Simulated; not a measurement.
**Two-dimensional Cr$_{2}$F$_{2}$N, first-principles data**

Cr$_{2}$F$_{2}$N:
```yaml
crystal:
  lattice:
    - [3.02001, 0.00000, 0.00000]
    - [0.00000, 5.30608, 0.00000]
    - [0.00000, 0.00000, 35.00000]
  atoms:
    - { symbol: F, position: [0.00000, 0.33887, 0.43562] }
    - { symbol: Cr, position: [0.50000, 0.17379, 0.46887] }
    - { symbol: N, position: [0.00000, 0.00000, 0.50000] }
    - { symbol: Cr, position: [0.50000, 0.82621, 0.53113] }
    - { symbol: F, position: [0.00000, 0.66113, 0.56438] }
    - { symbol: F, position: [0.50000, 0.83887, 0.43562] }
    - { symbol: Cr, position: [0.00000, 0.67379, 0.46887] }
    - { symbol: N, position: [0.50000, 0.50000, 0.50000] }
    - { symbol: Cr, position: [0.00000, 0.32621, 0.53113] }
    - { symbol: F, position: [0.50000, 0.16113, 0.56438] }
```
The run is spin-polarised; directions of the spins, atom by atom: 0 ↑ 0 ↑ 0 0 ↓ 0 ↓ 0.
Free-standing layer in the xy plane with vacuum along z and no interaction between images.

Method: the unnamed program at the PBE level (PAW). Lattice and atoms are relaxed at this level; other levels are named.

### Structure

```
Item                                                     Result
-------------------------------------  ------------------------
In-plane lattice                       a = 3.020 Å, b = 5.306 Å
Distance between the outermost nuclei                    4.51 Å
```

### Electronic structure

```
Property                 Value
--------------------  --------
Electronic character  metallic
Work function          5.02 eV
```

### Magnetism

```
Property                   Result
--------------  -----------------
Magnetic order  antiferromagnetic
Net moment       0.00 μB per atom
```

Space group C2/m (M2XT2 MXene-type; F started on the hcp sites, in line with N, and moved in the relaxation to near the fcc sites, in line with the Cr of the far side). The layer was typed in or built on a layer type; whether it exists free-standing was not checked. The cell was relaxed with PBE under the symmetry of its start, as lowered by the spin order; its stability against distortions is not shown here. Magnetic state: antiferromagnetic, chosen from 4 collinear starts compared on coarse meshes with F still on the hcp sites (ties went to the first, and starts can fall back to one state), not a proven ground state. The program gave a warning on the electronic state, which may not be the lowest. No Hubbard U is applied. The compound may be a true metal, but semilocal functionals without U, or a wrong spin order, can also close a gap.

Potentials: the later of the program's two PAW sets.
